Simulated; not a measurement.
Ta (fcc (Cu type), Fm-3m) at seven volumes, plane-wave PAW LDA, scaled uniformly. One row is withheld.

| V (Å³/atom) | P (GPa) |
|---|---|
| 16.155 | 23.66 |
| 16.688 | 14.66 |
| 17.220 | 6.83 |
| 17.753 | 0.00 |
| 18.285 | -5.95 |
| 18.818 | -11.12 |
| 19.351 | ? |

Task: Fit the shown pressures and predict the withheld one.

Result: Third-order Birch–Murnaghan: P = (3/2)B₀(x^(7/2) − x^(5/2))[1 + (3/4)(B′ − 4)(x − 1)] with x = (V₀/V)^(2/3). Least squares on the six rows gives V₀ = 17.753 Å³/atom, B₀ = 212.1 GPa, B′ = 3.58. At V = 19.351, x = 0.9442 and P = -15.66 GPa. The run itself gave -15.59 GPa.

The first step of the workflow began from a Materials Project structure, measured or hypothetical; the Crystallography Open Database files this formula in space group No. 225, but the cells were not matched. It is not the phase usual at ambient conditions (space group No. 229). The cell was relaxed with LDA under the symmetry of its start. At this level the phase is mechanically unstable. No spin polarisation was allowed. Scalar-relativistic: spin–orbit coupling is off unless named, which matters more the heavier the elements.

Potentials: the earlier of the program's two PAW sets. The files were generated under PBE; for other functionals the program regenerates the frozen cores, and for LDA and PBEsol the local potential too.
